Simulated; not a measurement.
AgI (wurtzite), relaxed and computed with several functionals (plane waves, PAW).

| functional | a (Å) | c (Å) | V (Å³/atom) | gap (eV) | B₀ by P(V) fit (GPa) |
|---|---|---|---|---|---|
| LDA | 4.486 | 7.339 | 31.97 | 1.09 | 41.0 |
| PBE | 4.686 | 7.663 | 36.42 | 1.37 | 25.9 |
| HSE06 | 4.680 | 7.647 | 36.27 | 2.53 | 25.8 |

All cells were relaxed under the symmetry of their starts (and spin orders); stability against distortions was not tested throughout. Rows with no word on spin ran without spin polarisation. Spin–orbit coupling is left out wherever it is not named.

Potentials: the earlier of the program's two PAW sets. The files were generated under PBE; for other functionals the program regenerates the frozen cores, and for LDA and PBEsol the local potential too.

The program is a plane-wave DFT code.
